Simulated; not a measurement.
Data:

ZnS:
Space group P6₃mc (No. 186); a = b = 3.8083 Å, c = 12.4678 Å, α = β = 90.00°, γ = 120.00°

```csv
atom,site,symmetry,x,y,z
Zn,2b,3m.,0.3333,0.6667,0.2501
Zn,2a,3m.,0.0000,0.0000,0.0001
S,2b,3m.,0.3333,0.6667,0.4376
S,2a,3m.,0.0000,0.0000,0.1872
```

This is the r²SCAN-relaxed structure.

### Question
All from plane-wave PAW r²SCAN, unless another level is named. Give the Bader charges.

### Answer
Zn +0.97, S -0.97 e.

Space group P6_3mc (4H polytype). The cell was relaxed with r²SCAN under the symmetry of its start.

Potentials: the later of the program's two PAW sets.
